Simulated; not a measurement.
## Which arrangement of a defect in rutile TiO2 is lowest?

Calculated with an electronic-structure code (density functional theory, PAW, plane waves); no spin–orbit coupling unless a column names it. Supercell Ti23BiO47, charge +1, a = 9.183 Å, b = 9.183 Å, c = 8.817 Å, α = 90.00°, β = 90.00°, γ = 90.00°, the single k point (¼, ¼, ¼) without its symmetry partners. All starts hold the same atoms, so total energies compare directly. Each was relaxed with PBEsol in a fixed cell; other functionals are single points on PBEsol atoms.

Starts (places in fractions of the cell):
- start 1: Bi started on a Ti site and an O vacancy, 1.98 Å apart on the ideal sites at (0.500, 0.500, 0.333; 0.652, 0.652, 0.333)
- start 2: Bi started on a Ti site and an O vacancy, 3.49 Å apart on the ideal sites at (0.500, 0.500, 0.333; 0.152, 0.652, 0.333)
- start 3: Bi started on a Ti site and an O vacancy, 6.84 Å apart on the ideal sites at (0.500, 0.500, 0.333; 0.098, 0.902, 0.833)
- start 4: Bi started on a Ti site and an O vacancy, 1.94 Å apart on the ideal sites at (0.500, 0.500, 0.333; 0.598, 0.402, 0.167)

Q: Which start is likely to end lowest, and by about how much?

A: PBEsol: start 4, by 0.16 eV over the next; HSE06: start 4, by 0.26 eV over the next.

```csv
start,PBEsol energy above the lowest (eV),HSE06 energy above the lowest (eV),"moment (μB; PBEsol, HSE06)",nearest atoms at the end (Å)
start 1,0.16,0.26,0 (no spin),"O 2.18, O 2.18, O 2.18, O 2.18"
start 2,1.78,2.01,0 (no spin),"O 2.18, O 2.20, O 2.23, O 2.23"
start 3,1.40,1.63,0 (no spin),"O 2.21, O 2.21, O 2.21, O 2.21"
start 4,0.00,0.00,0 (no spin),"O 2.15, O 2.17, O 2.18, O 2.25"
```

The functionals agree on the lowest. By HSE06 the Boltzmann weight of the second against the lowest is about 0.05 at 1000 K, before site counts and vibrations. By HSE06, against the pair started farthest apart (start 3), the nearest (start 4) lies 1.63 eV lower; the far pair isn't yet free of its partner and images.

Nearest atoms count from the first placed atom, else from the first vacant site. Each end is a point of small forces, not tested as a minimum, and a lower structure may exist that no start reached.

Wall time of the runs with 71 atoms in the input: PBEsol relaxation (4 runs), 26 to 47 s each; HSE06 single point (4 runs), 51 to 64 s each. They ran on one NVIDIA H100 GPU, with 2 threads of AMD EPYC 7R13. Launch command of the longest: `dft run in.yaml --threads 2 --pin off --max-ram 19000MiB --runs-dir r --events-out ev --progress --plain --backend cuda --devices 0, --max-vram 18GiB`. The times give a sense of scale, and aren't a controlled comparison. The hosts were shared with other jobs. The program was a development build.
